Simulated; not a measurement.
Is this Na₂B₅ stable against decomposition?

Method: DFT PBE, scalar-relativistic, plane waves, PAW. Settings: cutoff 420 eV, Γ-centred meshes spaced at most about 0.3 Å⁻¹, and about 0.25 Å⁻¹ or finer for metals (2π included), Gaussian smearing. No spin polarisation.

Energies over the elements count from the elements' standard structures at the same level, with no fitted energy shifts.

These are static total energies at zero pressure. No dispersion correction is applied, so the spacing and binding between layers, chains or molecules are poorly described (Na2B5 P-1).

The competitors are the elements and 3 reference phases of this chemical system (from databases or known types: Na2B29, Na3B20, NaB15), relaxed at the same level; other known phases may be missing.

The candidate was reached from: a relaxed cell, shaken at random and relaxed again.

```cif
data_structure
_symmetry_space_group_name_H-M 'P 1'
_symmetry_Int_Tables_number 1
_cell_length_a 4.4027
_cell_length_b 4.4921
_cell_length_c 7.8102
_cell_angle_alpha 106.352
_cell_angle_beta 92.759
_cell_angle_gamma 114.306
_cell_volume 132.68
loop_
_atom_site_label
_atom_site_type_symbol
_atom_site_fract_x
_atom_site_fract_y
_atom_site_fract_z
_atom_site_occupancy
Na1 Na 0.40265 0.82782 0.72901 1
Na2 Na 0.59735 0.17218 0.27099 1
B1 B 0.19783 0.60257 0.00092 1
B2 B 0.50000 0.50000 0.00000 1
B3 B 0.05887 0.19879 0.99980 1
B4 B 0.94112 0.80121 0.00020 1
B5 B 0.80217 0.39743 0.99908 1
```

**Question.** Into what would it decompose?

**Answer.** Its formation energy is 0.248 eV/atom. The lowest competing mixture at this composition is this:

```json
{"phase": "Na", "space group": "-", "source": "element", "share of atoms": "0.1786", "ΔE_f (eV/atom)": "-0.0014"}
{"phase": "Na3B20", "space group": "Cmmm (No. 65)", "source": "Materials Project", "share of atoms": "0.8214", "ΔE_f (eV/atom)": "-0.060"}
```

The lowest database cell of Na (-0.0014) lies slightly below the reference, hence the non-zero entry.

The mixture lies at -0.050 eV/atom, and the candidate lies 0.30 eV/atom above it. The candidate matches no cell in the subsets of the Crystallography Open Database and the Materials Project at hand. A phase this far over the hull is unlikely to be made. It holds B–B nets (shortest 1.58 Å).
